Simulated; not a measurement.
Relaxed Mg₂Ge (anti-fluorite):

```
Mg2Ge
1.0
    0.00000     3.21062     3.21062
    3.21062     0.00000     3.21062
    3.21062     3.21062     0.00000
Ge Mg
1 2
Cartesian
  0.00000   0.00000   0.00000
  1.60531   1.60531   1.60531
  4.81594   4.81594   4.81594
```

The atoms are displaced by Q × the pattern below (from a DFPT mode at Γ, largest move 1; Q in Å), at fixed cell. It is one choice among 3 degenerate patterns.

| atom | x | y | z |
|---|---|---|---|
| Mg2 | 0.000 | 0.000 | 1.000 |
| Mg3 | 0.000 | 0.000 | -1.000 |

Atoms not listed stay in place.

These are PBE (plane waves to 420 eV, PAW, scalar-relativistic) values and carry that method's errors. k mesh 9×9×9 (Γ-centred), Fermi-Dirac smearing 0.05 eV. E stands for the smeared free energy. As the smearing reaches across the gap at some points, energies and forces of such displacements shift with the k mesh and the smearing. Mg2Ge was relaxed with its symmetry unable to fall. The zero of ΔE is the undisplaced structure. The last digit holds for this mesh only.

```
Q (Å)    ΔE (meV/cell)
-------  -------------
-0.2800          480.1
-0.2333          321.7
-0.1867       withheld
-0.1400          110.1
-0.0933           48.3
-0.0467           12.0
0.0000             0.0
0.0467            12.0
0.0933            48.3
0.1400           110.1
0.1867        withheld
0.2333           321.7
0.2800           480.1
```

Task: Fit an even polynomial form (powers 2, 4, 6) to the given rows and predict ΔE at Q = -0.1867.

Result: Least squares on the 11 given rows: ΔE = (5470)·Q² + (7503)·Q⁴ + (10610)·Q⁶, in meV/cell with Q in Å; root-mean-square residual 0.06 meV/cell. At -0.1867 the fit gives 200.2 meV/cell; the calculation gives 200.0 meV/cell, so the interpolation is off by 0.2 (+0.1 %). The quadratic term alone would give 190.7 meV/cell.

(A displaced cell: forces are minus the slopes of the energy, force constants its curvatures, and phonons follow from these.)
